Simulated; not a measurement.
GdAl₂Si₂:
```
GdAl2Si2
1.0
    4.21411     0.00000     0.00000
   -2.10705     3.64952     0.00000
    0.00000     0.00000     6.63928
Gd Al Si
1 2 2
Direct
  0.00000   0.00000   0.00000
  0.33333   0.66667   0.64317
  0.66667   0.33333   0.35683
  0.33333   0.66667   0.26111
  0.66667   0.33333   0.73889
```
The run is spin-polarised; directions of the spins, atom by atom: ↑ 0 0 0 0.

Relaxed with PBE. Special points in fractions of this cell's reciprocal vectors: Γ (0.000, 0.000, 0.000); M (0.500, 0.000, 0.000); K (0.333, 0.333, 0.000); A (0.000, 0.000, 0.500); L (0.500, 0.000, 0.500); H (0.333, 0.333, 0.500).

Question: List the band energies nearest the Fermi level at these points for PBE in a plane-wave PAW code.

Answer: In eV from the Fermi level; about four levels below and three above (degenerate sets whole), none deeper than 8.9 eV; points with the same levels are listed once.

```
k                            below                above
---  -----------------------------  -------------------
Γ ↑  -2.43 -2.43 -0.58 -0.21 -0.21       0.42 0.47 0.47
M ↑        -3.08 -2.90 -2.28 -1.31       1.95 2.14 2.93
K ↑  -4.63 -4.62 -2.85 -2.85 -2.47  1.11 2.22 2.32 2.32
A ↑  -1.83 -1.83 -1.60 -1.60 -0.33       0.20 0.20 1.31
L ↑        -2.93 -1.43 -1.03 -0.97       0.18 1.53 1.74
H ↑        -4.39 -3.67 -2.18 -2.18       0.65 0.65 2.04
Γ ↓        -0.67 -0.67 -0.67 -0.24       0.38 0.38 0.49
M ↓        -2.97 -2.92 -2.12 -1.09       0.37 0.42 0.44
K ↓        -4.94 -2.70 -2.70 -2.35       0.32 0.40 0.40
A ↓  -1.78 -1.78 -1.64 -1.64 -0.24       0.02 0.43 0.43
L ↓        -1.53 -1.09 -0.62 -0.27  0.36 0.45 0.48 0.48
H ↓        -4.34 -3.55 -2.10 -2.10  0.26 0.26 0.45 0.45
```

Space group P-3m1. The workflow started from an entry of the Crystallography Open Database (COD). Whether it is the stable phase at ambient conditions was not checked. The cell was relaxed with PBE under the symmetry of its start; its stability against distortions is not shown here. Magnetic state: ferromagnetic, chosen from 4 collinear starts compared on coarse meshes (ties went to the first, and starts can fall back to one state), not a proven ground state. Caveat: open 4f shells can settle in a state that is not the lowest. No Hubbard U is applied. Scalar-relativistic: spin–orbit coupling is off unless named, which matters more the heavier the elements.

Potentials: the later of the program's two PAW sets.
